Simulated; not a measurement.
CdTe (rock salt), conventional cell a = 6.125 Å, b = 6.125 Å, c = 6.125 Å, α = 90.00°, β = 90.00°, γ = 90.00°. The calculation uses the primitive cell of 2 atoms, to which meshes and values per cell refer.

The cubic crystal is stretched along [111] and shrunk across it; the ratio is the stretch along the axis over the stretch across it, 1 for the crystal above. The volume and the fractional atomic positions are held.

These are PBE (plane waves to 420 eV, PAW, scalar-relativistic) values and carry that method's errors. Energies are extrapolated to zero smearing. Stress and pressure are positive under compression. Meshes differ from point to point; differences under 0.01 eV/atom mean nothing. k meshes: 12×12×12, 13×13×13, 14×14×14. σ∥ − σ⊥ is the stress along the axis minus that across it. CdTe was relaxed with its symmetry unable to fall. Spin-orbit coupling is left out, though Te is heavy. This is one of several known forms of CdTe; the measured ambient cells at hand have space group No. 216. ΔE is measured from the cubic cell at ratio 1.

| ratio | ΔE (eV/atom) | σ∥ − σ⊥ (GPa) | P (GPa) |
|---|---|---|---|
| 0.440 | 0.36 | -0.7 | -1.4 |
| 0.497 | 0.37 | -0.1 | -2.3 |
| 0.500 | 0.37 | 0.0 | -2.3 |
| 0.554 | 0.36 | 1.8 | -1.9 |
| 0.611 | 0.33 | 4.7 | -1.3 |
| 0.669 | 0.26 | 7.7 | -0.7 |
| 0.726 | 0.18 | 8.0 | -0.4 |
| 0.783 | 0.11 | 7.0 | -0.2 |
| 0.840 | 0.06 | 5.3 | -0.1 |
| 0.897 | 0.02 | 3.4 | -0.1 |
| 0.954 | 0.00 | 1.4 | 0.0 |
| 1.000 | 0.00 | 0.0 | 0.0 |
| 1.011 | 0.00 | -0.4 | 0.0 |
| 1.069 | 0.01 | -2.2 | 0.0 |
| 1.126 | 0.03 | -4.5 | -0.1 |
| 1.183 | 0.06 | -6.5 | -0.1 |
| 1.240 | 0.10 | -8.4 | -0.2 |

Summary:

The energy at ratio 1/2 relative to ratio 1 is 0.37 eV/atom. Starting structure (ratio 1) on this path: an energy minimum. Structure at ratio 1/2: CsCl type, Pm-3m (No. 221). Energy along the path at ratio 1/2: a maximum.

(Under strain, the slope of the energy per volume gives the stress and its curvature an elastic modulus.)
